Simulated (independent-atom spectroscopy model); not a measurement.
# Photoelectron survey of Ca₂HN

Material: Ca₂HN, density 2.433 g/cm³ (from a cell in the Crystallography Open Database). Peak areas are calculated for a homogeneous solid (computed cross sections, dipole angular factors, TPP-2M paths, tabulated binding energies of the elements, no chemical shifts). The TPP-2M gap parameter is set to 0, which shortens the paths if the solid is an insulator. Listed are full shells bound by more than 14 eV, with kinetic energy above 150 eV and area above 1 % of the strongest (a doublet is listed only if both partners pass the cuts on binding and kinetic energy, and then whole if its stronger partner passes 1 %); Auger lines and the 2s levels of N, O and F are left out, and shallow levels are bands in real solids.

Conditions: photon energy 1486.7 eV, 54.7° between source and analyser.

```
binding energy (eV)  assignment  relative intensity
               25.4       Ca 3p                18.6
               44.3       Ca 3s                12.8
              346.2    Ca 2p3/2               100.0
              349.7    Ca 2p1/2                51.3
              401.6        N 1s                26.2
              438.4       Ca 2s                74.6
```

Question: How do the shares of the listed intensity compare with the atomic fractions?

Answer: Ca: 90.7 % of the intensity, 50.0 % of the atoms; N: 9.3 % of the intensity, 25.0 % of the atoms. Subshell cross sections and mean free paths differ from peak to peak. No peak is listed for H (not excited, outside the range or under the cut).
